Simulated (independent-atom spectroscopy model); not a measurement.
# X-ray reflectivity of HfN / Cr / Ta / La₂O₃ / InP

Simulated: specular X-ray reflectivity by Parratt recursion with Névot-Croce roughness and Henke factors; no beam divergence or background; θ is the grazing angle of incidence, not 2θ. Photon energy 6930.3 eV; layers from the top.

```tsv
layer	density (g/cm³)	thickness (nm)	roughness of its top (nm)
HfN	12.99	7.27	0.89
Cr	6.38	3.71	0.49
Ta	15.13	1.78	0.56
La₂O₃	6.35	40	0.12
InP	4.81	substrate	0.4
```

(θ (°), log₁₀ R): (0.070, -0.01), (0.090, -0.01), (0.110, -0.02), (0.130, -0.02), (0.150, -0.03), (0.170, -0.03), (0.190, -0.03), (0.210, -0.04), (0.230, -0.04), (0.250, -0.05), (0.270, -0.05), (0.290, -0.06), (0.310, -0.06), (0.330, -0.07), (0.350, -0.08), (0.370, -0.09), (0.390, -0.10), (0.410, -0.12), (0.430, -0.15), (0.450, -0.18), (0.470, -0.23), (0.490, -0.29), (0.510, -0.38), (0.530, -0.48), (0.550, -0.61), (0.570, -0.75), (0.590, -0.85), (0.610, -0.92), (0.630, -0.97), (0.650, -0.99), (0.670, -0.99), (0.690, -1.02), (0.710, -1.08), (0.730, -1.15), (0.750, -1.21), (0.770, -1.31), (0.790, -1.46), (0.810, -1.65), (0.830, -1.85), (0.850, -2.08), (0.870, -2.36), (0.890, -2.62), (0.910, -2.65), (0.930, -2.49), (0.950, -2.29), (0.970, -2.11), (0.990, -1.98), (1.010, -1.91), (1.030, -1.89), (1.050, -1.89), (1.070, -1.89), (1.090, -1.89), (1.110, -1.93), (1.130, -2.00), (1.150, -2.11), (1.170, -2.21), (1.190, -2.31), (1.210, -2.43), (1.230, -2.62), (1.250, -2.87)

The reflectivity stays below one half from 0.51° on. Away from its ends the grid shows 1 minimum deeper than 0.02 in log₁₀ R, and log₁₀ R is -2.9 at 1.25°.
